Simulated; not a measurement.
Consider the following.

GaPt:
```
CELL_PARAMETERS angstrom
      4.90249     0.00000     0.00000
      0.00000     4.90249     0.00000
      0.00000     0.00000     4.90249
ATOMIC_POSITIONS crystal
  Ga 0.09320 0.09320 0.09320
  Ga 0.40680 0.90680 0.59320
  Ga 0.59320 0.40680 0.90680
  Ga 0.90680 0.59320 0.40680
  Pt 0.39805 0.39805 0.39805
  Pt 0.10195 0.60195 0.89805
  Pt 0.89805 0.10195 0.60195
  Pt 0.60195 0.89805 0.10195
```

This is the PBEsol-relaxed structure.

**Question.** All from the unnamed program at the PBEsol level (PAW), unless another level is named. Predict the formation energy from the elements (no fitted shifts).

**Answer.** -0.67 eV/atom.

**Question.** Give the density of states at the Fermi level.

**Answer.** 0.20 states/eV per atom (mean over ±0.08 eV).

**Question.** Predict the gap with spin–orbit coupling.

**Answer.** none (metallic).

Space group P2_13. The workflow started from a Materials Project entry (that database holds measured and hypothetical structures alike); the Crystallography Open Database copy checked does not list it. With Ga and Pt taken as one species the cell has the higher symmetry Pa-3, so it may be an ordered model of a mixed-site phase. Its standing as an ambient phase is unchecked. The cell was relaxed with PBEsol under the symmetry of its start; of distortions, only those at the zone centre were tested. No spin polarisation was allowed. The references are the lowest solids computed at this level, not always the standard phases. Scalar-relativistic: spin–orbit coupling is off unless named, which matters more the heavier the elements.

Potentials: the earlier of the program's two PAW sets. The files were generated under PBE; for other functionals the program regenerates the frozen cores, and for LDA and PBEsol the local potential too.
